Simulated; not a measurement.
A run. Input:

Input:
```yaml
crystal:
  lattice:
    - [3.8656287258, 0.0, 0.0]
    - [0.0, 3.8656287258, 0.0]
    - [0.0, 0.0, 7.7867575511]
  atoms:
    - { symbol: Ti, position: [0.0, 0.5, 0.7033670325] }
    - { symbol: Ti, position: [0.5, 0.0, 0.2966329675] }
    - { symbol: Sn, position: [0.0, 0.0, 0.0] }
    - { symbol: Sn, position: [0.5, 0.5, 0.0] }
    - { symbol: S, position: [0.5, 0.0, 0.6176954994] }
    - { symbol: S, position: [0.0, 0.5, 0.3823045006] }
kpoints:
  mp_grid: { grid: [11, 11, 6] }
basis: { xc_grid: 2 }
hamiltonian:
  xc: pbe
  pseudopotentials: { kind: paw }
scf:
  occupations: { method: gaussian, width: 0.05 }
relax:
  f_tol: 0.01
  max_steps: 60
  cell: { stress_tol: 0.015 }
output: { eigenvalues: true }
```

Output (shortened):

```
Pseudopotential: Ti, paw, valence charge 12
Pseudopotential: Sn, paw, valence charge 14
Pseudopotential: S, paw, valence charge 6
Functional definition: PBE
Crystal: 6 atoms, lattice volume = 116.358 Å³
Basis set: ecut = 420 eV, 2299 PW (Γ), exchange–correlation on 54×54×108 points (8 copies of the dense FFT grid, shifted against one another)
Bands: 39, of which v1, the nominal top of the filled ones, is band 32 counted from 1 (31 counted from 0)
Symmetry: 16 space group operations
Space group: P4/nmm (ITA 129), of the structure as read, at distance tolerance 4.9e-5 Å
k-points: 84 of 726
SCF 1 converged in 7 iterations: F = -18854.881914 eV  dr2 = 9.82e-8
relax step   1: F+E_penalty+E_count = -18854.88191447 eV  Δ(F+E_penalty+E_count) = +0.000e0 eV  max|allowed force component| = 4.370e-2 eV/Å  Δτ_max = 0.0000 Å  P = -0.058 GPa  Ω = 116.358 Å³  (7 SCF iters, dr2 threshold 1.00e-7 eV, accepted)
Crystal: 6 atoms, lattice volume = 116.501 Å³
Basis set: ecut = 420 eV, 2315 PW (Γ), exchange–correlation on 54×54×108 points (8 copies of the dense FFT grid, shifted against one another)
SCF 2 converged in 6 iterations: F = -18854.881332 eV  dr2 = 9.25e-8
relax step   2: F+E_penalty+E_count = -18854.88133198 eV  Δ(F+E_penalty+E_count) = +5.825e-4 eV  max|allowed force component| = 6.099e-2 eV/Å  Δτ_max = 0.0118 Å  P = -0.152 GPa  Ω = 116.501 Å³  energy of the carried Pulay correction = -2.962e-5 eV  (6 SCF …
Crystal: 6 atoms, lattice volume = 116.297 Å³
SCF 3 converged in 10 iterations: F = -18854.882202 eV  dr2 = 1.26e-12
relax step   3: F+E_penalty+E_count = -18854.88220195 eV  Δ(F+E_penalty+E_count) = -2.875e-4 eV  max|allowed force component| = 4.742e-3 eV/Å  Δτ_max = 0.0040 Å  P = +0.000 GPa  Ω = 116.297 Å³  energy of the carried Pulay correction = +1.272e-5 eV  (10 SCF iters, accepted)
Crystal: 6 atoms, lattice volume = 116.273 Å³
SCF 4 converged in 6 iterations: F = -18854.882198 eV  dr2 = 1.76e-9
relax step   4: F+E_penalty+E_count = -18854.88219846 eV  Δ(F+E_penalty+E_count) = +3.491e-6 eV  max|allowed force component| = 1.279e-2 eV/Å  Δτ_max = 0.0019 Å  P = +0.017 GPa  Ω = 116.273 Å³  energy of the carried Pulay correction = +1.765e-5 eV  (6 SCF …
Crystal: 6 atoms, lattice volume = 116.300 Å³
SCF 5 converged in 8 iterations: F = -18854.882213 eV  dr2 = 2.39e-12
relax step   5: F+E_penalty+E_count = -18854.88221311 eV  Δ(F+E_penalty+E_count) = -1.116e-5 eV  max|allowed force component| = 1.146e-3 eV/Å  Δτ_max = 0.0006 Å  P = -0.001 GPa  Ω = 116.300 Å³  energy of the carried Pulay correction = +1.204e-5 eV  (8 SCF iters, accepted)
Crystal: 6 atoms, lattice volume = 116.300 Å³
SCF 6 converged in 9 iterations: F = -18854.882194 eV  dr2 = 1.17e-16
relax step   6: F+E_penalty+E_count = -18854.88219388 eV  Δ(F+E_penalty+E_count) = +1.922e-5 eV  max|allowed force component| = 1.145e-3 eV/Å  Δτ_max = 0.0000 Å  P = -0.001 GPa  Ω = 116.300 Å³  stress off target by 1.78e-2 GPa  SCF on the basis re-selected at …
Crystal: 6 atoms, lattice volume = 116.302 Å³
SCF 7 converged in 6 iterations: F = -18854.882194 eV  dr2 = 2.89e-11
relax step   7: F+E_penalty+E_count = -18854.88219413 eV  Δ(F+E_penalty+E_count) = -2.496e-7 eV  max|allowed force component| = 6.114e-5 eV/Å  Δτ_max = 0.0001 Å  P =  0.000 GPa  Ω = 116.302 Å³  energy of the carried Pulay correction = -8.432e-7 eV  (6 SCF …
Crystal: 6 atoms, lattice volume = 116.302 Å³
SCF 8 converged in 9 iterations: F = -18854.882194 eV  dr2 = 1.40e-13
relax step   8: F+E_penalty+E_count = -18854.88219395 eV  Δ(F+E_penalty+E_count) = +1.879e-7 eV  max|allowed force component| = 6.124e-5 eV/Å  Δτ_max = 0.0000 Å  P =  0.000 GPa  Ω = 116.302 Å³  stress off target by 5.69e-4 GPa  SCF on the basis re-selected at …
SCF converged after 9 iterations
Stability not checked: this state was not tested for a lower state beside it, because too few of the mixer's solves of this state at the end of the SCF gave a …
Free energy (F): -18854.882194 eV
Harris-Foulkes:  -18854.882194 eV  (|F-HF|=3.64e-12)
Internal energy: -18854.879062 eV  (E = F + TS)
E sigma→0 (E₀):  -18854.880628 eV
Entropy (-TS):   -0.003132 eV (-0.522 meV/atom)
Fermi energy:    11.981826 eV
--- Per-component energies (eV) ---
  E_band       = -453.990721
  E_kinetic    = 1132.046096
  E_local      = -4025.444945  (includes V_loc(G=0)·N_el)
  E_nonlocal   = 10.582946
  E_hartree    = 2054.366166
  E_xc         = -1154.815445
  E_vxc        = -612.251656  (∫ρ·V_xc dr)
  E_paw        = -11571.972449  (= ΣΔE_a)
  E_vpaw       = -1067.655724  (= ΣTr[D̂ρ^β])
  E_aug_tail   = 0.000236  (compensation charges beyond the density's cutoff)
  E_ewald      = -5299.641667
  E_smearing   = -0.003132  (= −TS)
  E_closure    =  0.000000  (closes the sum)
  Σ components = -18854.882194   (vs F -18854.882194, Δ=0.00e0)
--- Forces (eV/Å), atoms counted from 1 ---
  atom   1  Ti     0.00000000     0.00000000    -0.00002863
  atom   2  Ti     0.00000000     0.00000000     0.00002863
  atom   3  Sn     0.00000000     0.00000000     0.00000000
  atom   4  Sn     0.00000000     0.00000000     0.00000000
  atom   5  S      0.00000000     0.00000000    -0.00006124
  atom   6  S      0.00000000     0.00000000     0.00006124
  max |Σ_I F_I| component: 6.94e-18 eV/Å
--- Stress (GPa, compression-positive) ---
        0.000112       0.000000       0.000000
        0.000000       0.000112       0.000000
        0.000000       0.000000      -0.000569
  P = ⅓ Tr σ = -0.0001 GPa (-0.001 kbar)
--- Band table (eV; the first three rows and the last of 84) ---
  k-point 0: bands = ["-45.9406", "-45.9399", "-22.2205", "-22.2205", "-22.2181", "-22.2181", "-22.0893", "-22.0775", "-10.4112", "-10.0974", "-9.8984", "-9.7560", "-9.7560", "-9.4556", "-9.4556", "-9.4080", "-9.3707", "-9.1098", "-2.1272", "-0.6498", …
  k-point 1: bands = ["-45.9406", "-45.9399", "-22.2206", "-22.2206", "-22.2180", "-22.2180", "-22.0891", "-22.0777", "-10.4112", "-10.0974", "-9.8984", "-9.7560", "-9.7560", "-9.4556", "-9.4556", "-9.4081", "-9.3707", "-9.1098", "-2.1040", "-0.7222", …
  k-point 2: bands = ["-45.9405", "-45.9399", "-22.2207", "-22.2207", "-22.2180", "-22.2180", "-22.0887", "-22.0782", "-10.4111", "-10.0974", "-9.8984", "-9.7560", "-9.7560", "-9.4556", "-9.4556", "-9.4081", "-9.3707", "-9.1098", "-2.0525", "-0.8586", …
  k-point 83: bands = ["-45.9385", "-45.9385", "-22.2371", "-22.2371", "-22.2339", "-22.2338", "-22.0801", "-22.0799", "-10.0981", "-10.0775", "-9.8091", "-9.8033", "-9.6919", "-9.6777", "-9.4318", "-9.4255", "-9.3498", "-9.3339", "-0.8452", "-0.8118", …
--- Relaxed structure (6 steps of the walk, 4 accepted, 2 SCFs on fresh bases) ---
  F+E_penalty+E_count = -18854.88219395 eV   max|allowed force component| = 6.124e-5 eV/Å   (the final SCF, on the basis selected at the relaxed cell)
  cell:  # Å, volume = 116.3015 Å³
    - [3.8630018908267933, 0.0, 0.0]
    - [0.0, 3.8630018908267933, 0.0]
    - [0.0, 0.0, 7.793553366503576]
  atoms:
    - { symbol: Ti, position: [0.0, 0.49999999999999994, 0.7027909820087721] }
    - { symbol: Ti, position: [0.49999999999999994, 0.0, 0.2972090179912279] }
    - { symbol: Sn, position: [0.0, 0.0, 0.0] }
    - { symbol: Sn, position: [0.49999999999999994, 0.49999999999999994, 0.0] }
    - { symbol: S, position: [0.49999999999999994, 0.0, 0.6176248630539998] }
    - { symbol: S, position: [0.0, 0.49999999999999994, 0.3823751369460003] }
```

Cost: about 4 core-minutes (a rough figure) on shared cores.

The start of the workflow was typed in or built on a structure type; neither database checked (COD, Materials Project) lists it. Its standing as an ambient phase is unchecked. The cell was relaxed with PBE under the symmetry of its start; its stability against distortions is not shown here. The run is not spin-polarised. Scalar-relativistic: spin–orbit coupling is off unless named, which matters more the heavier the elements.

Potentials: the later of the program's two PAW sets.

The program is a plane-wave DFT code.
